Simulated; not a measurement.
An input:

Input:
```yaml
crystal:
  lattice:
    - [-3.6993647152, 3.6993647152, 2.8738235626]
    - [3.6993647152, -3.6993647152, 2.8738235626]
    - [3.6993647152, 3.6993647152, -2.8738235626]
  atoms:
    - { symbol: Pb, position: [0.1603913868, 0.6603913868, 0.8207827736] }
    - { symbol: Pb, position: [0.8396086132, 0.3396086132, 0.1792172264] }
    - { symbol: Pb, position: [0.3396086132, 0.1603913868, 0.5] }
    - { symbol: Pb, position: [0.6603913868, 0.8396086132, 0.5] }
    - { symbol: Au, position: [0.75, 0.75, 0.0] }
    - { symbol: Au, position: [0.25, 0.25, 0.0] }
kpoints:
  mp_grid: { grid: [9, 9, 9] }
  band_path:
    path:
      - [[0.0, 0.0, 0.0], [0.0, 0.0, 0.5], [-0.5, 0.5, 0.5], [0.0, 0.0, 0.0], [0.4008710495, 0.4008710495, -0.4008710495]]  # Γ-X-M-Γ-Z
      - [[-0.4008710495, 0.5991289505, 0.4008710495], [-0.5, 0.5, 0.5]]  # Z_0-M
      - [[0.0, 0.0, 0.5], [0.25, 0.25, 0.25], [0.0, 0.5, 0.0], [0.0, 0.0, 0.0]]  # X-P-N-Γ
    npoints: 14
hamiltonian:
  xc: r2scan
  pseudopotentials: { kind: paw }
scf:
  n_extra_bands: 12
  convergence: { dr2_threshold: 0.0000000001 }
  occupations: { method: gaussian, width: 0.1 }
checkpoint: { write: metal.run }
output:
  forces: true
  stress: true
  eigenvalues: true
  cutoff_correction: 700 eV
  dos:
    e_range: [-15.0, 12.0]
    de: 0.05
    nscf_kmesh: { grid: [14, 14, 14] }
    projected: { site_lists: { cell: [Au, Pb] } }
```

Q: How many symmetry operations and irreducible k-points will the run report?

A: 16 operations, 75 of 729 k-points.

Q: With a cutoff of 500 eV, how many plane waves at Γ?

A: 3967.

It took about 7 core-minutes (a rough figure) on shared server cores.

Space group I4/mcm. The first step of the workflow began from a Materials Project structure, measured or hypothetical; the Crystallography Open Database files this formula in space group No. 140, but the cells were not matched. Its standing as an ambient phase is unchecked. The r²SCAN relaxation kept the symmetry of its start; its stability against distortions is not shown here. Scalar-relativistic: spin–orbit coupling is off unless named, which matters more the heavier the elements.

Potentials: the later of the program's two PAW sets.

The program is a plane-wave DFT code.
